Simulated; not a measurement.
Starting cell, ZrS2 (CdI2 type):

```
CELL_PARAMETERS angstrom
      3.63477     0.00000     0.00000
     -1.81739     3.14780     0.00000
      0.00000     0.00000     5.72022
ATOMIC_POSITIONS crystal
  Zr 0.00000 0.00000 0.00000
  S  0.33333 0.66667 0.25532
  S  0.66667 0.33333 0.74468
```

In this cell atom 1 (Zr, nearest neighbour S at 2.557 Å; its periodic images, 3.6 Å or more away, move with it) is moved by s along Cartesian x, unit vector (1.000, 0.000, 0.000); all other atoms and the cell stay fixed.

All values below come from PBE-D3(BJ) (plane waves to 420 eV, PAW, scalar-relativistic). k mesh 8×8×5 (Γ-centred), Fermi-Dirac smearing 0.05 eV. E stands for the smeared free energy. ZrS2 is run without spin polarisation. ZrS2 was relaxed with its symmetry unable to fall. ΔE is measured from the undisplaced structure.

| s (Å) | ΔE (meV/cell) |
|---|---|
| -0.510 | 866 |
| -0.408 | 478 |
| -0.306 | withheld |
| -0.204 | 85 |
| -0.102 | 18 |
| 0.000 | 0 |
| 0.102 | 18 |
| 0.204 | 85 |
| 0.306 | withheld |
| 0.408 | 478 |
| 0.510 | 866 |

Task: Fit an even polynomial form (powers 2, 4, 6) to the given rows and predict ΔE at s = 0.306.

Result: Least squares on the 9 given rows: ΔE = (1702)·s² + (8392)·s⁴ + (-8210)·s⁶, in meV/cell with s in Å; root-mean-square residual 0.3 meV/cell. At 0.306 the fit gives 226 meV/cell; the calculation gives 228 meV/cell, so the interpolation is off by -2 (-0.9 %). The quadratic term alone would give 159 meV/cell.

(A displaced cell: forces are minus the slopes of the energy, force constants its curvatures, and phonons follow from these.)
